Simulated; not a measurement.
The relaxed structure here is a generated cell of Rh: the first start was made by placing the elements on the sites of a structure type, and the end was not matched to a known phase here, so it may be hypothetical. Known forms of Rh include space group No. 225.

One stationary structure of Rh. The numbers are results of r2SCAN (plane waves to 500 eV, PAW, scalar-relativistic), not measurements.

```cif
data_Rh12
_chemical_formula_sum 'Rh12'
_space_group_name_H-M_alt 'P 1'
_space_group_IT_number 1
_cell_length_a 6.95059
_cell_length_b 6.95059
_cell_length_c 6.95059
_cell_angle_alpha 58.189
_cell_angle_beta 58.189
_cell_angle_gamma 58.189
loop_
_space_group_symop_operation_xyz
  'x, y, z'
loop_
_atom_site_label
_atom_site_type_symbol
_atom_site_fract_x
_atom_site_fract_y
_atom_site_fract_z
_atom_site_occupancy
Rh1 Rh 0.01891 0.64382 0.01891 1
Rh2 Rh 0.01891 0.01891 0.64382 1
Rh3 Rh 0.64382 0.01891 0.01891 1
Rh4 Rh 0.98109 0.35618 0.98109 1
Rh5 Rh 0.98109 0.98109 0.35618 1
Rh6 Rh 0.35618 0.98109 0.98109 1
Rh7 Rh 0.23819 0.60448 0.23819 1
Rh8 Rh 0.23819 0.23819 0.60448 1
Rh9 Rh 0.60448 0.23819 0.23819 1
Rh10 Rh 0.76181 0.39552 0.76181 1
Rh11 Rh 0.76181 0.76181 0.39552 1
Rh12 Rh 0.39552 0.76181 0.76181 1
```

Task: Determine the symmetry and give the standard cell with its independent sites.

Result: Space group R-3m, hexagonal axes (No. 166); a = 6.7595 Å, b = 6.7595 Å, c = 17.2547 Å, α = 90.00°, β = 90.00°, γ = 120.00°

| atom | site | symmetry | x | y | z |
|---|---|---|---|---|---|
| Rh | 18h | .m | 0.2501 | 0.1250 | 0.1061 |
| Rh | 18h | .m | 0.2112 | 0.4225 | 0.0270 |

This is the AFLOW prototype A_hR12_166_2h (as in B).

Task: Give the shortest distances between elements (the closest pairs, up to four, under 3.6 Å).

Result: Rh–Rh 2.31 Å.

```yaml
volume_per_atom: 18.97 Å³
band_gap: no gap (metallic)
Density of states at the Fermi level: about 1.8 states/eV/atom (0.05 eV Fermi–Dirac broadening, 7×7×7 k-mesh)
```

No spin polarisation in the result.

The run could not lose the symmetry of its start: the end is stationary, and may be a saddle point rather than a minimum.
